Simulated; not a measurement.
Ag$_{3}$SI:
```xyz
5
Lattice="3.4033 1.9649 2.7605 -3.4033 1.9649 2.7605 0.0000 -3.9297 2.7605" Properties=species:S:1:pos:R:3 pbc="T T T"
Ag    -1.1422     2.6987     3.9538
Ag    -1.7661    -2.3385     3.9538
Ag     2.9082    -0.3602     3.9538
S      0.0000     0.0000     0.3774
I      0.0000     0.0000     4.0668
```

Relaxed with PBEsol. Special points in fractions of this cell's reciprocal vectors: Γ (0.000, 0.000, 0.000); L (0.500, 0.000, 0.000); T (0.500, -0.500, 0.500); P0 (0.496, -0.504, 0.496); P2 (0.496, 0.496, 0.496); F (0.500, -0.500, 0.000).

**Question.** List the band energies nearest the valence-band maximum at these points for PBEsol with spin–orbit coupling (plane waves, PAW).

**Answer.** In eV from the valence-band maximum; about four levels below and three above (degenerate sets whole), none deeper than 8.9 eV; points with the same levels are listed once.

```
k                     below                above
--  -----------------------  -------------------
Γ   -0.42 -0.42 -0.40 -0.40  0.38 0.38 2.15 2.15
L   -1.12 -1.12 -0.62 -0.62  3.00 3.00 3.31 3.31
T   -1.63 -1.63 -1.53 -1.53  3.74 3.74 4.38 4.38
P0  -1.65 -1.61 -1.55 -1.51       3.74 3.74 4.37
F   -0.62 -0.62 -0.24 -0.24  1.63 1.63 2.02 2.02
```

Space group R3. The workflow started from an entry of the Crystallography Open Database (COD), which files this formula under 2 space groups. Its standing as an ambient phase is unchecked. The cell was relaxed with PBEsol under the symmetry of its start; its stability against distortions is not shown here. No spin polarisation was allowed.

Potentials: the later of the program's two PAW sets.
